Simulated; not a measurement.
Cl (molecular I2 type) was relaxed and computed twice (plane waves, PAW), once with LDA and once with PBE.

```tsv
	run 1	run 2
cell	a = 6.1875 Å, b = 3.7134 Å, c = 7.7939 Å, α = 90.00°, β = 90.00°, γ = 90.00°	a = 7.9867 Å, b = 4.2934 Å, c = 8.3355 Å, α = 90.00°, β = 90.00°, γ = 90.00°
gap (eV)	1.86	2.30
B₀ by P(V) fit (GPa)	16.7	1.3
```

Q: Which run used which functional?

A: Run 1 is LDA, run 2 is PBE.

Relaxed far from the usual cell of the phase: Cl, molecular I2 type with LDA; Cl, molecular I2 type with PBE. Gas or liquid at ambient conditions: Cl, molecular I2 type. Weakly bound layers, chains or molecules computed without a dispersion correction, so cells and soft constants are ill determined: Cl, molecular I2 type with LDA; Cl, molecular I2 type with PBE. All cells were relaxed under the symmetry of their starts (and spin orders); stability against distortions was not tested throughout.

Potentials: the later of the program's two PAW sets.

The program is a plane-wave DFT code.
